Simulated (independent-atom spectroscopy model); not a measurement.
Calculated: specular X-ray reflectivity by Parratt recursion with Névot-Croce roughness and Henke factors; no beam divergence or background; θ is the grazing angle of incidence, not 2θ. Photon energy 8047.8 eV (λ = 1.5406 Å).

Task: A film of Rh lies on Si (density 2.33 g/cm³, roughness 0.73 nm). What thickness, density and surface roughness give this curve?

(θ (°), log₁₀ R): (0.080, -0.01), (0.110, -0.02), (0.140, -0.02), (0.170, -0.03), (0.200, -0.04), (0.230, -0.04), (0.260, -0.05), (0.290, -0.06), (0.320, -0.07), (0.350, -0.09), (0.380, -0.11), (0.410, -0.15), (0.440, -0.24), (0.470, -0.57), (0.500, -0.76), (0.530, -1.04), (0.560, -1.54), (0.590, -1.23), (0.620, -1.44), (0.650, -2.20), (0.680, -1.89), (0.710, -1.69), (0.740, -1.97), (0.770, -2.84), (0.800, -2.44), (0.830, -2.13), (0.860, -2.28), (0.890, -2.96), (0.920, -3.31), (0.950, -2.65), (0.980, -2.58), (1.010, -2.92), (1.040, -4.04), (1.070, -3.44), (1.100, -3.00), (1.130, -3.05), (1.160, -3.52), (1.190, -5.18), (1.220, -3.73), (1.250, -3.41), (1.280, -3.51), (1.310, -4.07), (1.340, -5.91), (1.370, -4.09), (1.400, -3.82), (1.430, -3.96), (1.460, -4.55), (1.490, -6.08), (1.520, -4.50), (1.550, -4.25), (1.580, -4.39), (1.610, -4.97), (1.640, -6.22), (1.670, -4.94), (1.700, -4.69), (1.730, -4.82), (1.760, -5.36), (1.790, -6.38), (1.820, -5.41), (1.850, -5.14)

Result: The curve was made with thickness 28.1 nm, density 11.24 g/cm³ and roughness 0.89 nm. In a fit the fringe spacing fixes the thickness, the fringe contrast, and the critical angle where the film's is the higher one, the density, and the decay at high angle the roughness. Three successive clear minima on this grid, from 1.49° to 1.79°, give λ/(2Δsin θ) ≈ 29 nm without a refraction correction.
